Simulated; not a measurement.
KIn2Ga2: distorted cells

Theory: DFT PBEsol, scalar-relativistic, plane waves, PAW.

Plane waves to 420 eV, a k mesh through Γ of 12×12×12 on the computed 5-atom cell and Gaussian smearing (0.10 eV); no spin polarisation.

Reference cell:

```xyz
5
Lattice="-2.3287 2.3287 5.8352 2.3287 -2.3287 5.8352 2.3287 2.3287 -5.8352" Properties=species:S:1:pos:R:3 pbc="T T T"
K     0.0000    0.0000    0.0000
In    0.0000    2.3287    2.9176
In    2.3287    0.0000    2.9176
Ga    0.0000    0.0000    4.5723
Ga    0.0000    0.0000    7.0982
```

Each variant moves atoms of this cell by the vectors given, if any (Å), and then applies a symmetric strain (tensor components, Cartesian axes). The reference cell isn't relaxed at this level. Energies are per atom at zero smearing, counted from the reference cell. Pressure is positive in compression.

1. strain (xx yy zz yz xz xy, %) 0.76 0.76 3.76 0.00 0.00 0.00; moves: Ga4 (0.000, 0.000, 0.237); Ga5 (0.000, 0.000, -0.237)
2. strain (xx yy zz yz xz xy, %) 4.33 4.33 2.83 0.00 0.00 0.00; moves: Ga4 (0.000, 0.000, 0.095); Ga5 (0.000, 0.000, -0.095)
3. strain (xx yy zz yz xz xy, %) 0.84 0.84 3.84 0.00 0.00 0.00; moves: Ga4 (0.000, 0.000, -0.047); Ga5 (0.000, 0.000, 0.047)
4. strain (xx yy zz yz xz xy, %) -3.23 -3.23 -1.73 0.00 0.00 0.00; moves: Ga4 (0.000, 0.000, 0.095); Ga5 (0.000, 0.000, -0.095)
5. strain (xx yy zz yz xz xy, %) 0.74 0.74 3.74 0.00 0.00 0.00; moves: Ga4 (0.000, 0.000, 0.158); Ga5 (0.000, 0.000, -0.158)
6. strain (xx yy zz yz xz xy, %) 1.42 1.42 4.42 0.00 0.00 0.00; moves: Ga4 (0.000, 0.000, -0.237); Ga5 (0.000, 0.000, 0.237)
7. strain (xx yy zz yz xz xy, %) 1.58 1.58 0.08 0.00 0.00 0.00; moves: Ga4 (0.000, 0.000, 0.047); Ga5 (0.000, 0.000, -0.047)

The reference cell has pressure -0.65 GPa, largest force 0.076 eV/Å and no gap (metal).

```json
{"variant": "1", "ΔE (meV/atom)": "187.6", "P (GPa)": "-0.33", "largest force (eV/Å)": "4.48", "space group": "I4/mmm"}
{"variant": "2", "ΔE (meV/atom)": "69.5", "P (GPa)": "-3.25", "largest force (eV/Å)": "1.26", "space group": "I4/mmm"}
{"variant": "3", "ΔE (meV/atom)": "18.1", "P (GPa)": "-2.07", "largest force (eV/Å)": "0.30", "space group": "I4/mmm"}
{"variant": "4", "ΔE (meV/atom)": "37.1", "P (GPa)": "2.87", "largest force (eV/Å)": "1.57", "space group": "I4/mmm"}
{"variant": "5", "ΔE (meV/atom)": "80.0", "P (GPa)": "-1.71", "largest force (eV/Å)": "2.26", "space group": "I4/mmm"}
{"variant": "6", "ΔE (meV/atom)": "81.7", "P (GPa)": "-0.57", "largest force (eV/Å)": "1.04", "space group": "I4/mmm"}
{"variant": "7", "ΔE (meV/atom)": "15.2", "P (GPa)": "-1.63", "largest force (eV/Å)": "0.75", "space group": "I4/mmm"}
```

Time and hardware: 8 timed runs behind this (PBEsol single point; inputs of 5 atoms) took 46 to 63 s of wall time each (median 48 s), on one thread (processor not recorded). The program was a development build.
